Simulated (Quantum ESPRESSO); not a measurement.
Field gradients of BaAl₂O₄ from a PBE PAW density (pw.x of a modified build of Quantum ESPRESSO, JTH datasets) with the all-electron reconstruction of Petrilli and co-workers, 22.5 Ha, k-mesh 5×5×3 through Γ:

```
Al2BaO4
1.0
    5.20974     0.00000     0.00000
   -2.60487     4.51177     0.00000
    0.00000     0.00000     8.91852
Ba Al O
2 4 8
Direct
  0.00000   0.00000   0.25000
  0.00000   0.00000   0.75000
  0.66667   0.33333   0.55444
  0.33333   0.66667   0.05444
  0.66667   0.33333   0.94556
  0.33333   0.66667   0.44556
  0.35536   0.00000   0.50000
  0.35536   0.35536   0.00000
  0.00000   0.35536   0.50000
  0.64464   0.00000   0.00000
  0.64464   0.64464   0.50000
  0.00000   0.64464   0.00000
  0.66667   0.33333   0.75000
  0.33333   0.66667   0.25000
```
The geometry is a computed Materials Project entry, not a measured one. It is BaAl2O4 in P6₃22; whether this form has been observed was not checked. Stability against distortions was not tested. Forces on the atoms reach 0.31 eV/Å at this level.

Vzz is the sum of three terms, each taken along its main axis: the smooth valence density, the ions (nucleus and frozen core) with the augmentation charges of all other spheres, and the all-electron minus smooth density in the atom's own sphere. The split hangs on the datasets.  Cores are frozen. Against all-electron runs on small test molecules, this scheme's |Vzz| missed by −7 % on Al, −2 to +6 % on O. Ba had no test against all-electron runs. Spin–orbit coupling is left out, a limit on Ba.

```json
[
 {"site": "Ba (atoms 1, 2)", "smooth valence density": "-0.084", "ions and other spheres": "0.069", "own sphere": "___", "Vzz (a.u.)": "___"},
 {"site": "Al (atoms 3, 4, 5, 6)", "smooth valence density": "0.090", "ions and other spheres": "-0.080", "own sphere": "___", "Vzz (a.u.)": "___"},
 {"site": "O1 (atoms 7, 8, 9, 10, 11, 12)", "smooth valence density": "-0.118", "ions and other spheres": "0.192", "own sphere": "___", "Vzz (a.u.)": "___"},
 {"site": "O2 (atoms 13, 14)", "smooth valence density": "-0.259", "ions and other spheres": "0.336", "own sphere": "___", "Vzz (a.u.)": "___"}
]
```

**Question.** Complete the blanks.

**Answer.** 
- Ba (atoms 1, 2), own sphere: -1.253
- Ba (atoms 1, 2), Vzz (a.u.): -1.268
- Al (atoms 3, 4, 5, 6), own sphere: 0.066
- Al (atoms 3, 4, 5, 6), Vzz (a.u.): 0.076
- O1 (atoms 7, 8, 9, 10, 11, 12), own sphere: 0.190
- O1 (atoms 7, 8, 9, 10, 11, 12), Vzz (a.u.): 0.264
- O2 (atoms 13, 14), own sphere: 0.162
- O2 (atoms 13, 14), Vzz (a.u.): 0.238
